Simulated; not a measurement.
CoAs:
```yaml
crystal:
  lattice:
    - [3.51058, 0.00000, 0.00000]
    - [-1.75529, 3.04025, 0.00000]
    - [0.00000, 0.00000, 4.94791]
  atoms:
    - { symbol: Co, position: [0.00000, 0.00000, 0.00000] }
    - { symbol: Co, position: [0.00000, 0.00000, 0.50000] }
    - { symbol: As, position: [0.33333, 0.66667, 0.25000] }
    - { symbol: As, position: [0.66667, 0.33333, 0.75000] }
```

Relaxed with PBEsol. Special points in fractions of this cell's reciprocal vectors: Γ (0.000, 0.000, 0.000); M (0.500, 0.000, 0.000); K (0.333, 0.333, 0.000); A (0.000, 0.000, 0.500); L (0.500, 0.000, 0.500); H (0.333, 0.333, 0.500).

Task: List the band energies nearest the Fermi level at these points for PBEsol in a plane-wave PAW code.

Result: In eV from the Fermi level; about four levels below and three above (degenerate sets whole), none deeper than 8.9 eV; points with the same levels are listed once.

```csv
k,below,above
Γ,-1.80 -1.80 -0.69 -0.69,0.85 0.85 0.96
M,-1.21 -0.97 -0.70 -0.66,0.63 2.35 4.63
K,-1.31 -1.31 -0.93 -0.80 -0.80,0.23 0.23 1.37 1.37
A,-1.71 -1.71 -1.71 -1.71,0.07 0.07 3.05 3.05 3.05 3.05
L,-1.19 -1.19 -1.11 -1.11,1.04 1.04 2.64 2.64
H,-0.62 -0.62 -0.41 -0.41,4.36 4.36 7.72 7.72
```

Space group P6_3/mmc (NiAs type). The start of the workflow was typed in or built on a structure type; neither database checked (COD, Materials Project) lists it. COD files the formula under space group No. 63, so this cell is another polymorph or a model. Whether it is the stable phase at ambient conditions was not checked. The cell was relaxed with PBEsol under the symmetry of its start; of distortions, only those at the zone centre were tested. The workflow began spin-polarised and lost its moments. The volume moved by -19 % from the start of the relaxation. Spin–orbit coupling is left out wherever it is not named.

Potentials: the earlier of the program's two PAW sets. The files were generated under PBE; for other functionals the program regenerates the frozen cores, and for LDA and PBEsol the local potential too.
